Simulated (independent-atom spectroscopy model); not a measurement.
## CdAg: ion backscattering

Material: CdAg, density 9.906 g/cm³ (from a cell in the Crystallography Open Database). Calculated for a thin film: kinematic factor at the mean atomic weight, Rutherford cross section in the laboratory frame with L'Ecuyer screening, area = atoms × cross section. Energy loss, isotope splitting and nuclear resonances are left out, resolution is ideal, and atoms about as light as the ion give no peak.

Input settings:

```yaml
task: "rbs"
elements: ["Cd", "Ag"]
counts: [1, 1]
density: 9.906   # g/cm^3
ion: "He"
ion_energy: 1.0   # MeV
scattering_angle: 150   # deg
```

Conditions: 1 MeV ⁴He ions, scattering angle 150°.

| energy (keV) | assignment | relative intensity | kinematic factor | cross section (b/sr) |
| --- | --- | --- | --- | --- |
| 871 | Ag | 95.9 | 0.8706 | 12.9 |
| 876 | Cd | 100.0 | 0.8755 | 13.4 |
